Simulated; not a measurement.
With DFT-PBEsol with PAW potentials, GaAs in the cubic phase (Pa-3; Ga on 8c, As on 8c) relaxes to a = 6.927 Å. Ga has 4 nearest neighbours from 2.42 Å (tetrahedral); As has 4 nearest neighbours from 2.42 Å (tetrahedral). Its formation energy from the elements is -195 meV/atom, with no fitted shifts.

Electronic character: no gap, with almost no states at the Fermi level (zero-gap or semimetallic). Gap from PBEsol with spin–orbit coupling: none (metallic).

The bulk modulus is 67.2 GPa. The relaxed-ion elastic constants in GPa are C11 = 123, C12 = 39.0, C44 = 45.3. The elastic constants imply a Debye temperature near 331 K.

The workflow started from a Materials Project entry (that database holds measured and hypothetical structures alike); the Crystallography Open Database copy checked does not list it. It is not the phase usual at ambient conditions (space group No. 216). The cell was relaxed with PBEsol under the symmetry of its start; whether a distortion lowers the energy is not shown. As this level gives no gap, shear constants depend on the k-mesh and smearing (Fermi–Dirac, 0.1 eV here). The references are the lowest solids computed at this level, not always the standard phases. Scalar-relativistic: spin–orbit coupling is off unless named, which matters more the heavier the elements.

Potentials: the later of the program's two PAW sets.
